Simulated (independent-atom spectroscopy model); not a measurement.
Calculated: specular X-ray reflectivity by Parratt recursion with Névot-Croce roughness and Henke factors; no beam divergence or background; θ is the grazing angle of incidence, not 2θ. Photon energy 17479.3 eV (λ = 0.7093 Å).

Q: A film of Ru lies on SiO₂ (density 2.2 g/cm³, roughness 0.37 nm). What thickness, density and surface roughness give this curve?

(θ (°), log₁₀ R): (0.060, -0.01), (0.070, -0.01), (0.080, -0.01), (0.090, -0.01), (0.100, -0.01), (0.110, -0.01), (0.120, -0.01), (0.130, -0.01), (0.140, -0.02), (0.150, -0.02), (0.160, -0.02), (0.170, -0.02), (0.180, -0.03), (0.190, -0.04), (0.200, -0.05), (0.210, -0.11), (0.220, -0.96), (0.230, -0.47), (0.240, -0.88), (0.250, -1.66), (0.260, -0.90), (0.270, -0.99), (0.280, -1.70), (0.290, -2.14), (0.300, -1.37), (0.310, -1.31), (0.320, -1.65), (0.330, -2.88), (0.340, -2.25), (0.350, -1.73), (0.360, -1.69), (0.370, -1.99), (0.380, -2.94), (0.390, -2.92), (0.400, -2.17), (0.410, -2.02), (0.420, -2.17), (0.430, -2.69), (0.440, -4.74), (0.450, -2.79), (0.460, -2.40), (0.470, -2.37), (0.480, -2.61), (0.490, -3.27), (0.500, -3.95), (0.510, -2.96), (0.520, -2.69), (0.530, -2.70), (0.540, -2.97), (0.550, -3.65), (0.560, -3.91), (0.570, -3.21), (0.580, -2.97), (0.590, -3.00), (0.600, -3.26), (0.610, -3.84), (0.620, -4.02), (0.630, -3.47), (0.640, -3.25), (0.650, -3.27)

A: The curve was made with thickness 31.6 nm, density 11.82 g/cm³ and roughness 0.82 nm. In a fit the fringe spacing fixes the thickness, the fringe contrast, and the critical angle where the film's is the higher one, the density, and the decay at high angle the roughness. Three successive clear minima on this grid, from 0.5° to 0.62°, give λ/(2Δsin θ) ≈ 34 nm without a refraction correction.
